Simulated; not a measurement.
Polymorphs of SiC, each relaxed with PBE (plane waves, PAW):

A: 6H polytype (P6_3mc)
a = 3.0950 Å, b = 3.0950 Å, c = 15.1863 Å, α = 90.00°, β = 90.00°, γ = 120.00°

```
atom  site  symmetry       x       y       z
----  ----  --------  ------  ------  ------
Si      2b       3m.  0.6667  0.3333  0.3330
Si      2b       3m.  0.3333  0.6667  0.1665
Si      2a       3m.  0.0000  0.0000  0.4997
C       2a       3m.  0.0000  0.0000  0.3744
C       2b       3m.  0.6667  0.3333  0.2080
C       2b       3m.  0.3333  0.6667  0.0415
```

B: rock salt (Fm-3m)
a = 4.055 Å, b = 4.055 Å, c = 4.055 Å, α = 90.00°, β = 90.00°, γ = 90.00°

```json
[
 {"atom": "Si", "site": "4a", "symmetry": "m-3m", "x": "0.0000", "y": "0.0000", "z": "0.0000"},
 {"atom": "C", "site": "4b", "symmetry": "m-3m", "x": "0.5000", "y": "0.5000", "z": "0.5000"}
]
```

### Question
Put the candidates in order of energy per atom at 0 K, lowest first, for PBE.

### Answer
A (+0 meV/atom), B (+738 meV/atom)

### Question
Give each one's gap.

### Answer
A 2.02 eV; B no gap.

Not the usual ambient phase: A; B. All cells were relaxed under the symmetry of their starts (and spin orders); stability against distortions was not tested throughout.

Energies hold the estimated change up to a 700 eV cutoff; steps of a few meV lie near the error of the meshes.

Potentials: the earlier of the program's two PAW sets.
